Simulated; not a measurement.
MoCl$_{5}$:
Space group P-1 (No. 2); a = 6.0994 Å, b = 6.6046 Å, c = 9.0454 Å, α = 108.49°, β = 90.83°, γ = 115.95°

```csv
atom,site,symmetry,x,y,z
Mo,2i,1,0.8970,0.2871,0.2837
Cl,2i,1,0.2506,0.6928,0.4556
Cl,2i,1,0.1264,0.1312,0.3568
Cl,2i,1,0.4355,0.0757,0.8411
Cl,2i,1,0.0627,0.3087,0.0636
Cl,2i,1,0.7016,0.5027,0.2617
```
The run is spin-polarised.

Relaxed at zero pressure with r²SCAN+D4 (plane waves, PAW).

The volume is lowered by 9 % and shape and atoms relax at that volume. What pressure results, and how do the axes share the change?

1.7 GPa; a -3.7 %, b -3.2 %, c -2.6 %; the energy rises by 10 meV/atom.

The gap sampled on the k-mesh is 0.24 eV before. And after?

0.21 eV.

Give the new structure.


Space group P-1 (No. 2); a = 5.875 Å, b = 6.394 Å, c = 8.809 Å, α = 108.21°, β = 90.64°, γ = 116.02°

```tsv
atom	site	symmetry	x	y	z
Mo	2i	1	0.8945	0.2841	0.2812
Cl	2i	1	0.2602	0.6979	0.4535
Cl	2i	1	0.1295	0.1202	0.3549
Cl	2i	1	0.4500	0.0878	0.8459
Cl	2i	1	0.0668	0.3073	0.0557
Cl	2i	1	0.6925	0.5067	0.2582
```

The phase is kept; no other phase was compared at this pressure.

The workflow started from a Materials Project entry (that database holds measured and hypothetical structures alike); the Crystallography Open Database files this formula in space group No. 2, but the cells were not matched. Whether it is the stable phase at ambient conditions was not checked. The cell was relaxed with r²SCAN+D4 under the symmetry of its start; whether a distortion lowers the energy is not shown. Magnetic state: ferromagnetic, chosen from 2 collinear starts compared on coarse meshes (ties went to the first, and starts can fall back to one state), not a proven ground state. Other orbital occupations within this spin state were not tried. No Hubbard U is applied. Spin–orbit coupling is left out wherever it is not named.

Potentials: the later of the program's two PAW sets.
